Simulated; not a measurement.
CdIn2O4:
```yaml
crystal:
  lattice:
    - [0.00000, 4.59547, 4.59547]
    - [4.59547, 0.00000, 4.59547]
    - [4.59547, 4.59547, 0.00000]
  atoms:
    - { symbol: In, position: [0.12500, 0.12500, 0.12500] }
    - { symbol: In, position: [0.62500, 0.12500, 0.12500] }
    - { symbol: In, position: [0.12500, 0.12500, 0.62500] }
    - { symbol: In, position: [0.12500, 0.62500, 0.12500] }
    - { symbol: O, position: [0.36226, 0.36226, 0.36226] }
    - { symbol: O, position: [0.33679, 0.88774, 0.88774] }
    - { symbol: O, position: [0.36226, 0.36226, 0.91321] }
    - { symbol: O, position: [0.88774, 0.33679, 0.88774] }
    - { symbol: O, position: [0.91321, 0.36226, 0.36226] }
    - { symbol: O, position: [0.88774, 0.88774, 0.88774] }
    - { symbol: O, position: [0.36226, 0.91321, 0.36226] }
    - { symbol: O, position: [0.88774, 0.88774, 0.33679] }
    - { symbol: Cd, position: [0.50000, 0.50000, 0.50000] }
    - { symbol: Cd, position: [0.75000, 0.75000, 0.75000] }
```

Relaxed with PBEsol. Special points in fractions of this cell's reciprocal vectors: Γ (0.000, 0.000, 0.000); X (0.500, 0.000, 0.500); U (0.625, 0.250, 0.625); K (0.375, 0.375, 0.750); L (0.500, 0.500, 0.500); W (0.500, 0.250, 0.750).

**Question.** List the band energies nearest the valence-band maximum at these points for PBEsol with spin–orbit coupling in a plane-wave PAW code.

**Answer.** In eV from the valence-band maximum; about four levels below and three above (degenerate sets whole), none deeper than 8.9 eV; points with the same levels are listed once.

```tsv
k	below	above
Γ	-0.06 -0.06 -0.06 -0.06	0.97 0.97 5.00 5.00
X	-0.09 -0.09 -0.09 -0.09	4.48 4.48 4.48 4.48
U	-0.21 -0.21 -0.02 -0.02	4.69 4.69 4.70 4.70
L	-0.01 -0.01 0.00 0.00	3.68 3.68 3.85 3.85
W	-0.15 -0.15 -0.13 -0.13	4.89 4.89 4.89 4.89
```

Space group Fd-3m (spinel). Symmetry was held in the PBEsol relaxation.

Potentials: the later of the program's two PAW sets.
